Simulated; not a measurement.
LiCd3: what symmetry allows forces and stress to be

```
CELL_PARAMETERS angstrom
0.00000 3.37786 3.42602
3.43530 -0.00367 3.42969
3.43530 3.38153 -0.00367
ATOMIC_POSITIONS crystal
Li 0.97016 0.02984 0.02984
Cd 0.24487 0.25513 0.25513
Cd 0.78201 0.71799 0.71799
Cd 0.50296 0.49704 0.49704
```

The calculation used DFT PBEsol, scalar-relativistic, plane waves, PAW.

Plane waves to 420 eV, a k mesh through Γ of 10×10×10 on the computed 4-atom cell and Gaussian smearing (0.10 eV); no spin polarisation.

This distorted cell has space group C2, with 2 operations.

Q: Without a calculation: in which directions can each atom feel a force?

A: A force must be left unchanged by every operation that keeps its atom in place, so it lies in the space that those operations leave fixed. Atoms that the group maps onto each other feel forces of one size.
```
atom site symmetry operations at the site equivalent to atom allowed force (Cartesian)
 Li1              2                       2                   1   along (1.00, 0.00, 0.00)
 Cd2              2                       2                   2   along (1.00, 0.00, 0.00)
 Cd3              2                       2                   3   along (1.00, 0.00, 0.00)
 Cd4              2                       2                   4   along (1.00, 0.00, 0.00)
```

That leaves 4 independent force components of 12, tied by 1 condition that the forces sum to zero, so 3 remain. A relaxation in this cell that keeps the symmetry moves the atoms in these directions alone.

Q: And the stress tensor?

A: It must be invariant under the point group, which leaves 4 independent components: xz, xy vanish.

Q: Do the computed values obey this?

A: Yes. Forces (eV/Å):
```
Li1 -0.432  0.000  0.000
Cd2 -0.044  0.000  0.000
Cd3  0.674  0.000  0.000
Cd4 -0.199  0.000  0.000
```

Stress (GPa, compression positive, xx yy zz yz xz xy): -1.50 -1.29 -1.35 0.54 0.00 0.00. The program imposes the same operations on density, forces and stress, so this confirms the analysis and is no independent test of the calculation.

The PBEsol single point behind this (4 atoms in its input) took 21 s of wall time on one thread (processor not recorded). Command: `dft run input.yaml --threads 1 --pin off --max-ram 1331MiB --backend cpu --events-out ev --progress --plain --runs-dir out`. The program was a development build.
